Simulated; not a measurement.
**B as a free-standing sheet: computed properties**

B:
```
CELL_PARAMETERS angstrom
      4.41154     0.00000     0.00000
      0.00000     4.68505     0.00000
      0.00000     0.00000    26.00000
ATOMIC_POSITIONS crystal
  B  0.70683 0.00000 0.50000
  B  0.29317 0.00000 0.50000
  B  0.77671 0.33212 0.50000
  B  0.22329 0.33212 0.50000
  B  0.77671 0.66788 0.50000
  B  0.22329 0.66788 0.50000
```
The layer is periodic in x and y and isolated along z.

Method: DFT-r²SCAN+D4 with PAW potentials. Lattice and atoms are relaxed at this level; other levels are named.

Structure:

```json
{
 "In-plane lattice": "a = 4.412 Å, b = 4.685 Å",
 "distance_between_the_outermost_nuclei": "0.00 Å"
}
```

Electronic structure:

```json
{
  "electronic_character": "metallic",
  "work_function": "5.40 eV"
}
```

Space group Pmmm. The layer was typed in or built on a layer type; whether it exists free-standing was not checked. It is flat by the symmetry kept. The cell was relaxed with r²SCAN+D4 under the symmetry of its start; its stability against distortions is not shown here.

Potentials: the later of the program's two PAW sets.
